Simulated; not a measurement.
SrN₂:
```cif
data_N4Sr2
_chemical_formula_sum 'Sr2 N4'
_space_group_name_H-M_alt 'I4/mmm'
_space_group_IT_number 139
_space_group_name_Hall '-I 4 2'
_cell_length_a 3.71514
_cell_length_b 3.71514
_cell_length_c 6.15690
_cell_angle_alpha 90.000
_cell_angle_beta 90.000
_cell_angle_gamma 90.000
loop_
_atom_site_label
_atom_site_type_symbol
_atom_site_symmetry_multiplicity
_atom_site_Wyckoff_symbol
_atom_site_fract_x
_atom_site_fract_y
_atom_site_fract_z
_atom_site_occupancy
Sr1 Sr 2 a 0.00000 0.00000 0.00000 1
N1 N 4 e 0.00000 0.00000 0.39970 1
```
(The calculation used a cell of 3 atoms; values per cell refer to that cell.)

Relaxed with LDA.

**Question.** Decompose the optical modes at the zone centre into irreducible representations, and say which are infrared and Raman allowed.

**Answer.** Point group 4/mmm: Γ_opt = A1g + A2u + Eg + Eu. Infrared: A2u, Eu. Raman: A1g, Eg.

**Question.** Assign frequencies (DFPT, LDA (plane waves, PAW)).

**Answer.** Eu 263, A2u 328, Eg 372, A1g 1593 cm⁻¹.

The first step of the workflow began from a Materials Project structure, measured or hypothetical; the Crystallography Open Database copy checked does not list it. Its standing as an ambient phase is unchecked. Symmetry was held in the LDA relaxation; its stability against distortions is not shown here. As this level gives no gap, phonon frequencies hold no LO–TO term and depend on the k-mesh and smearing (Fermi–Dirac, 0.1 eV here).

Potentials: the later of the program's two PAW sets.
